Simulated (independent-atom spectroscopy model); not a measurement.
## Angle-resolved photoemission from 0.49 nm La on InP

Calculated: angle-resolved photoelectron peak ratio of a uniform film on a substrate, with effective attenuation lengths from TPP-2M inelastic mean free paths (nominal band gaps) corrected for elastic scattering by the single-scattering albedo, Dirac-Hartree-Slater cross sections, magic-angle geometry in the dipole approximation. Angles are from the surface normal. Film La (5.9 g/cm³) on InP (4.81 g/cm³), photon energy 1486.7 eV, peaks La 3d5/2 (film) and In 3d5/2 (substrate).

Attenuation lengths: 1.19 nm for the film peak in the film, 1.73 nm for the substrate peak in the film and 1.98 nm in the substrate.

The ratio is R = R∞·[1 − exp(−d/(L_f cos θ))]/exp(−d/(L_s cos θ)), with L_f and L_s the first two lengths and R∞ = 1.627 the ratio of the bulk signals, which holds the third.

```csv
emission angle (°),film/substrate ratio
0,0.727
10,0.740
20,0.779
30,0.852
40,0.977
45,1.07
50,1.19
55,1.36
```
